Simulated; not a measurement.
SiO2 in space group I4/mmm (No. 139; Si on 8h, O on 8f, O on 8i), the unnamed program at the r²SCAN level (PAW). The conduction-band minimum lies at Γ, with 1 equivalent valley. Second derivatives d²E/dk² of the lowest band at one valley (eV·Å²), along Cartesian directions:

```
direction  d²E/dk²
---------  -------
[100]        12.33
[010]        12.33
[001]        12.62
[110]        12.33
[101]        12.48
[011]        12.48
```

Q: Find the principal effective masses, the density-of-states mass and the conductivity mass.

A: Off-diagonal terms follow from H_xy = H[110] − (H_xx + H_yy)/2, and m*/mₑ = 7.620 eV·Å² over each eigenvalue: 0.60, 0.62, 0.62. One valley's DOS mass (m₁m₂m₃)^(1/3) = 0.61, conductivity mass 3/(Σ 1/mᵢ) = 0.61 mₑ.

Q: What effective density of states Nc follows at 300 K for parabolic valleys?

A: Nc = 2.509e19 × 1 × (0.61)^(3/2) ≈ 1.2e19 cm⁻³.

The first step of the workflow began from a Materials Project structure, measured or hypothetical; the Crystallography Open Database copy checked does not list it. It is not the phase usual at ambient conditions (space group No. 92, 152, 154). The r²SCAN relaxation kept the symmetry of its start. At this level the phase is dynamically unstable (imaginary phonons).

Potentials: the earlier of the program's two PAW sets. The files were generated under PBE; for other functionals the program regenerates the frozen cores, and for LDA and PBEsol the local potential too.

Edges and masses are those of Kohn–Sham bands, whose gap is no quasiparticle gap.
